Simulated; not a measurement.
CsSnBr3 (cubic perovskite, Pm-3m), plane-wave PAW r²SCAN, all energies at zero smearing, with the estimated change up to a 700 eV cutoff added, with one set of potentials and settings (totals compare only within such a set). Cell of 5 atoms (1 Cs, 1 Sn, 3 Br): -20109.950 eV.

```csv
element,reference phase,E (eV/atom)
Cs,"Im-3m, 1 atoms in the cell",-5685.9274
Sn,"Fd-3m, 2 atoms in the cell",-6038.6401
Br,"Cmce, 4 atoms in the cell",-2792.8603
```

Formation energy per atom, worked out: (-20109.950 − 1×(-5685.9274) − 1×(-6038.6401) − 3×(-2792.8603))/5 = -1.360 eV/atom (-131 kJ per mol of atoms), at 0 K, without zero-point energy or fitted corrections.

The r²SCAN relaxation kept the symmetry of its start; of distortions, only those at the zone centre were tested. The references are the lowest solids computed at this level, not always the standard phases. Spin–orbit coupling is left out wherever it is not named.

Potentials: the later of the program's two PAW sets.
